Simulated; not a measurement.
**Question.** ScTi3N (anti-perovskite, Pm-3m) is relaxed with plane-wave PAW PBE. What lattice parameters of the conventional cell result?

**Answer.** a = 4.247 Å.

**Question.** Is it a metal or does it have a gap at this level?

**Answer.** No gap at this level.

The start of the workflow was typed in or built on a structure type; neither database checked (COD, Materials Project) lists it. Its standing as an ambient phase is unchecked. The cell was relaxed with PBE under the symmetry of its start; whether a distortion lowers the energy is not shown. The workflow began spin-polarised and lost its moments.

Potentials: the earlier of the program's two PAW sets.
